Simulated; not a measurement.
A scan (energy against volume; even scaling of the relaxed cell, symmetry kept) gave these values. Method: PBEsol (plane waves to 420 eV, PAW, scalar-relativistic).

- Bulk modulus at fixed cell shape B₀ (third-order Birch-Murnaghan fit) = 290 GPa
- Pressure derivative B₀′ (fit) = 4.7
- Equilibrium volume of the fit = 10.28 Å³/atom

Question: Of these crystals, all scanned alike, which one is it?
(A) RuO₂ (rutile)
(B) MoSi₂ (MoSi2 type, space group I4/mmm)
(C) hypothetical SiGe (wurtzite)

Answer: A, RuO₂ (rutile). The others have, for the bulk modulus at fixed cell shape: MoSi2 220 GPa, SiGe 80.9 GPa

All were relaxed with their symmetry unable to fall. MoSi2 is run without spin polarisation. RuO2 is run without spin polarisation and with no Hubbard U. SiGe was placed on the wurtzite prototype; in this space group it isn't among the measured cells at hand, so it is a hypothetical phase, unless it forms under other conditions. With the shape held, the modulus is that of even scaling; a crystal free to change shape is softer.

(Under strain, the slope of the energy per volume gives the stress and its curvature an elastic modulus.)
